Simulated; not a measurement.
## NbCd3: what symmetry allows forces and stress to be

```yaml
crystal:
  lattice:
    - [4.13344, -0.08978, 0.16860]
    - [-0.08978, 4.13344, 0.16860]
    - [0.16860, 0.16860, 4.18562]
  atoms:
    - { symbol: Nb, position: [0.97440, 0.97440, 0.97634] }
    - { symbol: Cd, position: [0.03753, 0.49699, 0.50944] }
    - { symbol: Cd, position: [0.49699, 0.03753, 0.50944] }
    - { symbol: Cd, position: [0.49107, 0.49107, 0.00479] }
```

Computed with an electronic-structure code, DFT PBEsol, scalar-relativistic, plane waves, PAW.

Cutoff 420 eV; k points 10×10×10 on the computed 4-atom cell (Γ-centred); Gaussian smearing, width 0.10 eV; no spin polarisation.

This distorted cell has space group Cm, with 2 operations.

Without a calculation: in which directions can each atom feel a force?

A force must be left unchanged by every operation that keeps its atom in place, so it lies in the space that those operations leave fixed. Atoms that the group maps onto each other feel forces of one size.
```
atom site symmetry operations at the site equivalent to atom allowed force (Cartesian)
 Nb1              m                       2                   1  in the plane normal to (0.71, -0.71, 0.00)
 Cd2              1                       1                   2                               any direction
 Cd3              1                       1                   2                               any direction
 Cd4              m                       2                   4  in the plane normal to (0.71, -0.71, 0.00)
```

That leaves 7 independent force components of 12, tied by 2 conditions that the forces sum to zero, so 5 remain. A relaxation in this cell that keeps the symmetry moves the atoms in these directions alone.

And the stress tensor?

It must be invariant under the point group, which leaves 4 independent components: xx = yy, yz = xz.

Do the computed values obey this?

Yes. Forces (eV/Å):
```
Nb1  0.627  0.627  1.329
Cd2 -1.091  0.444 -0.405
Cd3  0.444 -1.091 -0.405
Cd4  0.020  0.020 -0.519
```

Stress (GPa, compression positive, xx yy zz yz xz xy): 11.61 11.61 11.67 -6.14 -6.14 2.55. The program imposes the same operations on density, forces and stress, so this confirms the analysis and is no independent test of the calculation.

The PBEsol single point behind this (4 atoms in its input) needed 3.1 min of wall time on one thread (processor not recorded). Launch command: `dft run input.yaml --threads 1 --pin off --max-ram 1331MiB --backend cpu --events-out ev --progress --plain --runs-dir out`. The program was a development build.
